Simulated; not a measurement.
Given:

P:
```cif
data_P4
_chemical_formula_sum 'P4'
_space_group_name_H-M_alt 'P 1'
_space_group_IT_number 1
_cell_length_a 5.21778
_cell_length_b 5.21778
_cell_length_c 5.21778
_cell_angle_alpha 109.471
_cell_angle_beta 109.471
_cell_angle_gamma 109.471
loop_
_space_group_symop_operation_xyz
  'x, y, z'
loop_
_atom_site_label
_atom_site_type_symbol
_atom_site_fract_x
_atom_site_fract_y
_atom_site_fract_z
_atom_site_occupancy
P1 P 0.00000 0.25000 0.50000 1
P2 P 0.25000 0.50000 0.00000 1
P3 P 0.50000 0.00000 0.25000 1
P4 P 0.25000 0.25000 0.25000 1
```

This is the PBEsol-relaxed structure.

Problem. All from plane-wave PAW PBEsol, unless another level is named. Give the Poisson's ratio.

Solution. 0.45.

Problem. What about the highest zone-centre frequency?

Solution. 14.11 THz.

Space group I4_132. The start of the workflow was typed in or built on a structure type; neither database checked (COD, Materials Project) lists it. It is not the phase usual at ambient conditions (space group No. 64). The cell was relaxed with PBEsol under the symmetry of its start. At this level the phase is dynamically unstable (imaginary phonons). The volume moved by 30 % from the start of the relaxation. As this level gives no gap, phonon frequencies hold no LO–TO term and depend on the k-mesh and smearing (Fermi–Dirac, 0.1 eV here).

Potentials: the earlier of the program's two PAW sets. The files were generated under PBE; for other functionals the program regenerates the frozen cores, and for LDA and PBEsol the local potential too.
